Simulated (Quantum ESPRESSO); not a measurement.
```xyz
12
Lattice="5.5126 0.0000 0.0000 -2.7563 4.7740 0.0000 0.0000 0.0000 6.9287" Properties=species:S:1:pos:R:3 pbc="T T T"
Na     0.0000     0.0000     3.4644
Na     0.0000     0.0000     0.0000
S      0.0000     3.1827     1.9384
S      2.7563     1.5913     4.9903
O     -1.2319     3.8939     1.6324
O      3.9882     0.8801     5.2964
O      0.0000     1.7602     1.6324
O      2.7563     3.0138     5.2964
O      1.2319     3.8939     1.6324
O      1.5244     0.8801     5.2964
F      0.0000     3.1827     3.5734
F      2.7563     1.5913     3.3553
```
The cell was made here from a computed Materials Project entry: strained by +2 % along the unique axis and by -1 % across it, atoms relaxed (PBE without dispersion, pw.x of a modified build of Quantum ESPRESSO, symmetry kept). The parent is NaSO3F in P-3m1; whether this form has been observed was not checked. Stability against distortions was not tested.

A lattice sum over point charges, one formal value an element (Na +1, S +6, O -2, F -1), with no Sternheimer factor, costs far less than a self-consistent run. Taken along the main axis of each site's self-consistent tensor, it gives:

```csv
site,"V along that axis, point charges (a.u.)"
Na1 (atom 1),-0.060
Na2 (atom 2),-0.040
"S (atoms 3, 4)",0.183
"O (atoms 5, 6, 7, 8, 9, 10)",0.524
"F (atoms 11, 12)",0.331
```

Problem. How do the values of a PBE PAW density (pw.x of Quantum ESPRESSO, JTH datasets) with the all-electron reconstruction of Petrilli and co-workers compare?

Solution. 
| site | Vzz, PAW (a.u.) | PAW over point charges |
|---|---|---|
| Na1 | -0.073 | 1.2 |
| Na2 | -0.035 | 0.9 |
| S | 1.027 | 5.6 |
| O | 1.377 | 2.6 |
| F | 2.426 | 7.3 |
  Cores are frozen. Against all-electron runs on small test molecules, this scheme's |Vzz| missed by −3 % on S, −2 to +6 % on O, −6 to +4 % (−29 % in KF) on F. Na had no test against all-electron runs.
